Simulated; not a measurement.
AlN (rock salt, Fm-3m) at seven volumes, plane-wave PAW HSE06, scaled uniformly. One row is withheld.

```csv
V (Å³/atom),P (GPa)
7.447,31.72
7.693,?
7.938,9.04
8.184,-0.03
8.430,-7.87
8.675,-14.62
8.921,-20.46
```

Q: Fit the shown pressures and predict the withheld one.

A: P = (3/2)B₀(x^(7/2) − x^(5/2))[1 + (3/4)(B′ − 4)(x − 1)] with x = (V₀/V)^(2/3). Least squares on the six rows gives V₀ = 8.183 Å³/atom, B₀ = 280 GPa, B′ = 3.88. At V = 7.693, x = 1.0420 and P = 19.49 GPa. The run itself gave 19.54 GPa.

This is a known high-pressure phase of the composition, computed here for static nuclei, from compression to tension. The relaxation began with PBEsol from a cinnabar-type cell, which turned into rock salt, and HSE06 then relaxed the rock-salt cell; its stability against distortions is not shown here. The volume per atom moved by -17 % from the cinnabar-type start, mostly through this change of structure.

Potentials: the later of the program's two PAW sets.
